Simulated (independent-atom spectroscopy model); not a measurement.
## X-ray reflectivity of MoS₂ / CaF₂ / SrTiO₃ / Al₂O₃

Simulated: specular X-ray reflectivity by Parratt recursion with Névot-Croce roughness and Henke factors; no beam divergence or background; θ is the grazing angle of incidence, not 2θ. Photon energy 8047.8 eV; layers from the top.

| layer | density (g/cm³) | thickness (nm) | roughness of its top (nm) |
| --- | --- | --- | --- |
| MoS₂ | 4.34 | 48 | 0.78 |
| CaF₂ | 2.79 | 3.55 | 0.35 |
| SrTiO₃ | 4.8 | 49.4 | 0.63 |
| Al₂O₃ | 3.95 | substrate | 0.94 |

(θ (°), log₁₀ R): (0.060, -0.01), (0.070, -0.01), (0.080, -0.01), (0.090, -0.01), (0.100, -0.02), (0.110, -0.02), (0.120, -0.02), (0.130, -0.02), (0.140, -0.03), (0.150, -0.03), (0.160, -0.03), (0.170, -0.03), (0.180, -0.04), (0.190, -0.04), (0.200, -0.04), (0.210, -0.05), (0.220, -0.05), (0.230, -0.06), (0.240, -0.07), (0.250, -0.08), (0.260, -0.09), (0.270, -0.11), (0.280, -0.15), (0.290, -0.25), (0.300, -0.38), (0.310, -0.79), (0.320, -0.79), (0.330, -0.72), (0.340, -0.93), (0.350, -1.40), (0.360, -1.38), (0.370, -1.18), (0.380, -1.07), (0.390, -1.24), (0.400, -1.69), (0.410, -1.98), (0.420, -1.83), (0.430, -1.53), (0.440, -1.40), (0.450, -1.50)

The reflectivity stays below one half from 0.3° on. Away from its ends the grid shows 3 minima deeper than 0.02 in log₁₀ R, and log₁₀ R is -1.5 at 0.45°.
